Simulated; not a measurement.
Problem. Tb (hcp (Mg type), P6_3/mmc) is relaxed with DFT-PBE+D3(BJ) with PAW potentials. What lattice parameters of the conventional cell result?

Solution. a = 3.509 Å, c = 5.629 Å.

These are the values of the symmetrised cell.

Its a lies over 2 % below tabulated measurements. The run has about 8.3 4f electrons and a moment of about 6.0 μB per atom, which fits the usual trivalent terbium (4f⁸), so the short a is no sign of another valence state.

The PBE+D3(BJ) relaxation kept the symmetry of its start, as lowered by the spin order. Spin order of the final state: antiferromagnetic, chosen from 5 collinear starts compared on coarse meshes (ties went to the first, and starts can fall back to one state), not a proven ground state. Textbook magnetic order: helical, then ferromagnetic on cooling. Caveat: open 4f shells can settle in a state that is not the lowest. Other orbital occupations within this spin state were not tried. No Hubbard U is applied. The pairwise dispersion correction was not fitted to metals. Point labels and valley counts follow the cell and symmetry of the run, lower than the named group. Axis ratios of metals converge slowly with the k-mesh, so a and c are less sure than the volume. Scalar-relativistic: spin–orbit coupling is off unless named, which matters more the heavier the elements.

Potentials: the later of the program's two PAW sets.
